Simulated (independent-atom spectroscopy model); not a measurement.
Peak areas are calculated for a homogeneous solid (computed cross sections, dipole angular factors, TPP-2M paths, tabulated binding energies of the elements, no chemical shifts). The TPP-2M gap parameter is set to 0, which shortens the paths if the solid is an insulator. At this photon energy non-dipole terms are ignored and TPP-2M is extrapolated. Listed are full shells bound by more than 14 eV, with kinetic energy above 150 eV and area above 1 % of the strongest (a doublet is listed only if both partners pass the cuts on binding and kinetic energy, and then whole if its stronger partner passes 1 %); Auger lines and the 2s levels of N, O and F are left out, and shallow levels are bands in real solids. Conditions: photon energy 2984.3 eV, 54.7° between source and analyser; density 11.075 g/cm³.

Question: Which composition gives this spectrum?

```
binding energy (eV)  relative intensity
               16.9                 9.5
               17.7                 6.7
               47.3                13.9
               50.5                 7.5
               73.5                31.4
               81.4                 8.3
              122.9                11.1
              307.2                45.0
              311.9                31.4
              443.9                73.4
              451.4                51.5
              496.5                78.8
              521.3                41.6
              628.1                37.0
              665.3               100.0
              703.2                52.2
              827.2                42.5
```

In this model the signal per atom, relative to the largest, is 1.00 for the peak at 665.3, 0.788 for the peak at 496.5.

A. InRh
B. In₂Rh
C. InRh₃
D. In₃Rh

Answer: A. Assignments: 16.9 In 4d5/2, 17.7 In 4d3/2, 47.3 Rh 4p3/2, 50.5 Rh 4p1/2, 73.5 In 4p, 81.4 Rh 4s, 122.9 In 4s, 307.2 Rh 3d5/2, 311.9 Rh 3d3/2, 443.9 In 3d5/2, 451.4 In 3d3/2, 496.5 Rh 3p3/2, 521.3 Rh 3p1/2, 628.1 Rh 3s, 665.3 In 3p3/2, 703.2 In 3p1/2, 827.2 In 3s. Intensity over signal per atom gives In 100.0/1.00 ≈ 100, Rh 78.8/0.788 ≈ 100, in the ratio 1 : 1.
